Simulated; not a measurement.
Consider the following.

SiO2:
Space group P3₂21 (No. 154); a = 5.0214 Å, b = 5.0214 Å, c = 5.5099 Å, α = 90.00°, β = 90.00°, γ = 120.00°

| atom | site | symmetry | x | y | z |
|---|---|---|---|---|---|
| Si | 3a | .2. | 0.5234 | 0.5234 | 0.0000 |
| O | 6c | 1 | 0.2557 | 0.4145 | 0.2054 |

This is the PBE-relaxed structure.

Q: All from PBE in a plane-wave PAW code, unless another level is named. Estimate the band gap.

A: 5.68 eV (indirect).

Q: Predict the formation energy from the elements (no fitted shifts).

A: -2.76 eV/atom.

Q: Predict the smallest direct gap on the standard path.

A: 5.98 eV.

Q: What about the conduction-band minimum?

A: at Γ.

Space group P3_221. The PBE relaxation kept the symmetry of its start. The references are the lowest solids computed at this level, not always the standard phases (solids in place of the gases).

Potentials: the earlier of the program's two PAW sets.
